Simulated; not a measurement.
### Question
Each is relaxed and computed with plane-wave PAW LDA. Which is the only metal?
(A) SrO, rock salt
(B) WC, rock salt
(C) SiC, wurtzite
(D) LiF, rock salt

### Answer
B, WC, rock salt. WC: metal; SiC: gap 2.13 eV (indirect); SrO: gap 3.12 eV (indirect); LiF: gap 9.71 eV. Not the usual ambient phase: WC, rock salt. All cells were relaxed under the symmetry of their starts (and spin orders); stability against distortions was not tested throughout. Named crystals with no word on spin ran without spin polarisation. Scalar-relativistic: spin–orbit coupling is off unless named, which matters more the heavier the elements.

Potentials: the earlier of the program's two PAW sets. The files were generated under PBE; for other functionals the program regenerates the frozen cores, and for LDA and PBEsol the local potential too.
